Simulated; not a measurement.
## LaTiHO2, first-principles data

LaTiHO$_{2}$:
```xyz
5
Lattice="3.9713 0.0000 0.0000 0.0000 3.9713 0.0000 0.0000 0.0000 3.6291" Properties=species:S:1:pos:R:3 pbc="T T T"
La     1.9857     1.9857     1.8146
Ti     0.0000     0.0000     0.0000
O      1.9857     0.0000     0.0000
O      0.0000     1.9857     0.0000
H      0.0000     0.0000     1.8146
```

Space group P4/mmm (No. 123); conventional cell a = 3.9713 Å, b = 3.9713 Å, c = 3.6291 Å, α = 90.00°, β = 90.00°, γ = 90.00°.

Method: PBEsol (plane waves, PAW). The cell and atoms are relaxed at this level. Other levels are named where they apply.

Cell and energy:

```json
{
  "volume_per_atom": "11.45 Å³",
  "density": "6.38 g/cm³",
  "Formation energy from the elements (no fitted shifts)": "-2.30 eV/atom"
}
```

Electronic structure:

```json
{
 "electronic_character": "metallic (no gap)",
 "Density of states at the Fermi level": "0.68 states/eV per atom (mean over ±0.08 eV)",
 "Gap with spin–orbit coupling": "none (metallic)"
}
```

Magnetism:

```json
{
  "magnetic_order": "non-magnetic (starting moments vanished)"
}
```

Mechanics:

```json
{
 "Bulk modulus (Birch–Murnaghan fit)": "157 GPa",
 "Pressure derivative B′": "4.4"
}
```

Phonons:

```json
{
  "highest_zone_centre_frequency": "1799 cm^-1",
  "zone_centre_stability": "no imaginary mode at Γ"
}
```

The start of the workflow was typed in or built on a structure type; neither database checked (COD, Materials Project) lists it. Its standing as an ambient phase is unchecked. The PBEsol relaxation kept the symmetry of its start. The workflow began spin-polarised and lost its moments. The compound may be a true metal, but semilocal functionals without U, or a wrong spin order, can also close a gap. As this level gives no gap, phonon frequencies hold no LO–TO term and depend on the k-mesh and smearing (Fermi–Dirac, 0.1 eV here). The references are the lowest solids computed at this level, not always the standard phases (solids in place of the gases). Spin–orbit coupling is left out wherever it is not named.

Potentials: the earlier of the program's two PAW sets. The files were generated under PBE; for other functionals the program regenerates the frozen cores, and for LDA and PBEsol the local potential too.
